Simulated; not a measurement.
Monolayer W2CO2 (M2XT2 MXene (fcc sites)-type, P-3m1 in the vacuum cell, 5 atoms) under equal strain ε along x and y, atoms relaxed, DFT-PBE with PAW potentials. Strained cells keep size and symmetry, so buckling is not allowed; words on stability below refer to the unstrained layer.

| ε (%) | tension xx (N/m) |
|---|---|
| -4 | -18.07 |
| -2 | -8.64 |
| 0 | 0.01 |
| 2 | 7.03 |
| 4 | ? |

Task: Fit the shown tensions and predict the withheld one.

Result: A parabola gives σ = -0.12 + 389.6ε + (-1506)ε² N/m, whose slope estimates C11 + C12. At ε = 0.04 that is 13.05 N/m. The run itself gave 13.26 N/m.

The layer was typed in or built on a layer type; whether it exists free-standing was not checked. The PBE relaxation kept the symmetry of its start; its stability against distortions is not shown here. The run is not spin-polarised. No Hubbard U is applied. Scalar-relativistic: spin–orbit coupling is off unless named, which matters more the heavier the elements.

Potentials: the later of the program's two PAW sets.
